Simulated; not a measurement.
Relaxed Mg3Sb2 (A-La2O3 type, space group P-3m1):

```
Mg3Sb2
1.0
    4.55082     0.00000     0.00000
   -2.27541     3.94112     0.00000
    0.00000     0.00000     7.18056
Sb Mg
2 3
Direct
  0.33333   0.66667   0.22416
  0.66667   0.33333   0.77584
  0.00000   0.00000   0.00000
  0.33333   0.66667   0.63261
  0.66667   0.33333   0.36739
```

Computed with PBEsol (plane waves to 420 eV, PAW, scalar-relativistic). k mesh 10×10×6 (Γ-centred), Fermi-Dirac smearing 0.05 eV. Mg3Sb2 was relaxed with its symmetry unable to fall. Spin-orbit coupling is left out, though Sb is heavy.

One atom of the cell was then moved (with its periodic images), all else fixed, and the forces (eV/Å) came out as:

| atom | Fx | Fy | Fz |
|---|---|---|---|
| Sb1 | -0.562 | -0.713 | -0.053 |
| Sb2 | 0.032 | 0.035 | 0.000 |
| Mg3 | 0.169 | 0.100 | -0.069 |
| Mg4 | 0.055 | 0.049 | -0.003 |
| Mg5 | 0.306 | 0.529 | 0.124 |

Q: Which atom was moved, and by which vector (Å)?

A: Sb1, by (0.16, 0.16, 0.00), 0.22 Å in all.

(A displaced cell: forces are minus the slopes of the energy, force constants its curvatures, and phonons follow from these.)
